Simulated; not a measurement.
The relaxed structure here is a generated cell of Si: the first start was made by placing the elements on the sites of a structure type, and the end was not matched to a known phase here, so it may be hypothetical. Known forms of Si include space group No. 227.

One stationary structure of Si. Level of theory: PBEsol (plane waves to 420 eV, PAW, scalar-relativistic).

```
CELL_PARAMETERS angstrom
      2.66496     0.00000     0.00000
     -1.33248     2.30793     0.00000
      0.00000     0.00000     4.53923
ATOMIC_POSITIONS crystal
  Si 0.33333 0.66667 0.25000
  Si 0.66667 0.33333 0.75000
```

Q: Determine the symmetry and give the standard cell with its independent sites.

A: Space group P6₃/mmc (No. 194); a = b = 2.665 Å, c = 4.539 Å, α = β = 90.00°, γ = 120.00°

```tsv
atom	site	symmetry	x	y	z
Si	2c	-6m2	0.3333	0.6667	0.2500
```

This is the hcp (Mg type).

Q: Give the shortest distances between elements (the closest pairs, up to four, under 3.6 Å).

A: Si–Si 2.66 Å.

```json
{
 "volume_per_atom": "13.96 Å³",
 "density": "3.34 g/cm³",
 "band_gap": "no gap (metallic)",
 "Density of states at the Fermi level": "about 0.39 states/eV/atom (0.05 eV Fermi–Dirac broadening, 20×20×10 k-mesh)"
}
```

No spin polarisation in the result.

The run could not lower the symmetry of its start; a shaken copy of this end point relaxes with PBEsol to P6/mmm (No. 191), 0.18 eV/atom lower.
